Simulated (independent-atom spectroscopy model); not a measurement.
X-ray reflectivity of InP / Si

Model calculation of the specular X-ray reflectivity by Parratt recursion with Névot-Croce roughness and Henke factors; no beam divergence or background; θ is the grazing angle of incidence, not 2θ. Photon energy 8047.8 eV; layers from the top.

```
layer  density (g/cm³)  thickness (nm)  roughness of its top (nm)
  InP             4.15            43.5                       0.63
   Si             2.33       substrate                       0.54
```

(θ (°), log₁₀ R): (0.070, -0.02), (0.090, -0.03), (0.110, -0.03), (0.130, -0.04), (0.150, -0.05), (0.170, -0.06), (0.190, -0.07), (0.210, -0.08), (0.230, -0.11), (0.250, -0.15), (0.270, -0.25), (0.290, -0.60), (0.310, -0.78), (0.330, -1.06), (0.350, -1.40), (0.370, -1.28), (0.390, -1.46), (0.410, -1.88), (0.430, -1.81), (0.450, -1.71), (0.470, -1.94), (0.490, -2.34), (0.510, -2.23), (0.530, -2.08), (0.550, -2.22), (0.570, -2.62), (0.590, -2.69), (0.610, -2.45), (0.630, -2.45), (0.650, -2.73), (0.670, -3.09), (0.690, -2.89), (0.710, -2.72), (0.730, -2.81), (0.750, -3.18), (0.770, -3.38), (0.790, -3.09), (0.810, -2.99), (0.830, -3.16), (0.850, -3.56), (0.870, -3.61), (0.890, -3.31), (0.910, -3.25), (0.930, -3.47), (0.950, -3.90), (0.970, -3.81), (0.990, -3.53), (1.010, -3.51), (1.030, -3.77), (1.050, -4.20), (1.070, -4.01), (1.090, -3.74), (1.110, -3.75), (1.130, -4.04), (1.150, -4.47), (1.170, -4.21), (1.190, -3.96), (1.210, -3.99), (1.230, -4.30), (1.250, -4.72)

The reflectivity stays below one half from 0.29° on. Away from its ends the grid shows 10 minima deeper than 0.02 in log₁₀ R, and log₁₀ R is -4.7 at 1.25°.
